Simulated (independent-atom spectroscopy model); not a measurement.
# Microprobe k-ratios of LaGa₂

Material: LaGa₂, density 6.495 g/cm³ (from a cell in the Crystallography Open Database). k-ratios are calculated against notional pure-element standards by Monte Carlo with 8000 tracks; absorption is included, secondary fluorescence is not, and H to Be give no line.

Beam 15 keV at normal incidence, take-off angle 52.5°.

| line | mass share (%) | k-ratio | k / mass fraction | escaping fraction | mean depth (nm) |
| --- | --- | --- | --- | --- | --- |
| La Lα | 49.9 | 0.468 | 0.94 | 0.95 | 230 |
| Ga Lα | 50.1 | 0.314 | 0.63 | 0.44 | 280 |

Run: 0.80 s of CPU time on 1 thread of Intel(R) Xeon(R) Processor @ 2.60GHz (shared host), peak memory 0.87 GiB. The time includes the standards where they had not yet been cached.
